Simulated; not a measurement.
LiNbO3:
```cif
data_Li6Nb6O18
_chemical_formula_sum 'Li6 Nb6 O18'
_space_group_name_H-M_alt 'R3c :H'
_space_group_IT_number 161
_space_group_name_Hall 'R 3 -2"c'
_cell_length_a 5.18971
_cell_length_b 5.18971
_cell_length_c 14.01660
_cell_angle_alpha 90.000
_cell_angle_beta 90.000
_cell_angle_gamma 120.000
loop_
_atom_site_label
_atom_site_type_symbol
_atom_site_symmetry_multiplicity
_atom_site_Wyckoff_symbol
_atom_site_fract_x
_atom_site_fract_y
_atom_site_fract_z
_atom_site_occupancy
Li1 Li 6 a 0.00000 0.00000 0.28068 1
Nb1 Nb 6 a 0.00000 0.00000 0.49956 1
O1 O 18 b 0.04720 0.34209 0.06229 1
```
(The calculation used a cell of 10 atoms; values per cell refer to that cell.)

Relaxed at zero pressure with DFT-PBE with PAW potentials.

**Question.** The volume is lowered by 3 % and shape and atoms relax at that volume. What pressure results, and how do the axes share the change?

**Answer.** 3.4 GPa; a -1.1 %, b -1.1 %, c -0.9 %; the energy rises by 3 meV/atom.

**Question.** The gap sampled on the k-mesh is 3.56 eV before. And after?

**Answer.** 3.58 eV.

**Question.** Give the new structure.

**Answer.** 
Space group R3c, hexagonal axes (No. 161); a = 5.134 Å, b = 5.134 Å, c = 13.894 Å, α = 90.00°, β = 90.00°, γ = 120.00°

```csv
atom,site,symmetry,x,y,z
Li,6a,3.,0.0000,0.0000,0.2190
Nb,6a,3.,0.0000,0.0000,0.0008
O,18b,1,0.0105,0.3760,0.2710
```

These coordinates use another origin and the opposite sense of the polar axis from the starting cell, so they can't be compared with it number by number; the atoms shift only slightly. The phase is kept; no other phase was compared at this pressure.

The PBE relaxation kept the symmetry of its start. The run is not spin-polarised. Scalar-relativistic: spin–orbit coupling is off unless named, which matters more the heavier the elements.

Potentials: the earlier of the program's two PAW sets.
